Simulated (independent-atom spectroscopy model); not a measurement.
Electron backscattering and penetration of PrF₃

Material: PrF₃, density 6.279 g/cm³ (from a DFT-relaxed cell). Monte Carlo simulation with 6000 electron tracks, free-atom Dirac elastic cross sections and the Joy-Luo stopping power; no straggling, secondaries or channelling.

Beam tilt 0° from the normal.

```
beam (keV)  backscatter coefficient  mean exit energy / beam energy  depth holding 99 % of tracks (nm)  median deposition depth (nm)  radius holding 90 % of exits (nm)
         5                     0.33                            0.71                                170                            52                                 81
         7                     0.33                            0.71                                280                            85                                140
        50                     0.35                            0.72                               6700                          2000                               3700
```

Run: 1.6 s of CPU time on 1 thread of Intel(R) Xeon(R) Processor @ 2.60GHz (shared host), peak memory 0.87 GiB.
